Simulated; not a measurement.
CaSe:
```yaml
crystal:
  lattice:
    - [4.12050, 0.00000, 0.00000]
    - [0.00000, 4.12050, 0.00000]
    - [0.00000, 0.00000, 33.00000]
  atoms:
    - { symbol: Ca, position: [0.00000, 0.50000, 0.45851] }
    - { symbol: Se, position: [0.50000, 0.00000, 0.45204] }
    - { symbol: Se, position: [0.00000, 0.50000, 0.54796] }
    - { symbol: Ca, position: [0.50000, 0.00000, 0.54149] }
```
Free-standing layer in the xy plane with vacuum along z and no interaction between images.

Relaxed with PBE. Special points in fractions of this cell's reciprocal vectors: M (0.500, 0.500, 0.000); Γ (0.000, 0.000, 0.000); X (0.000, 0.500, 0.000).

### Question
List the band energies nearest the valence-band maximum at these points for the unnamed program at the PBE level (PAW).

### Answer
In eV from the valence-band maximum; about four levels below and three above (degenerate sets whole), none deeper than 8.9 eV; … stands for higher levels left out; points with the same levels are listed once.

| k | below | above |
|---|---|---|
| M | -1.29 -1.29 -0.60 -0.60 | 2.83 2.83 … |
| Γ | -0.31 -0.31 0.00 0.00 | 2.40 3.04 3.34 |
| X | -0.93 -0.93 -0.86 -0.86 | 4.14 4.14 … |

Space group P4/nmm (square). The layer was typed in or built on a layer type; whether it exists free-standing was not checked. Symmetry was held in the PBE relaxation; whether a distortion lowers the energy is not shown. Scalar-relativistic: spin–orbit coupling is off unless named, which matters more the heavier the elements.

Potentials: the later of the program's two PAW sets.
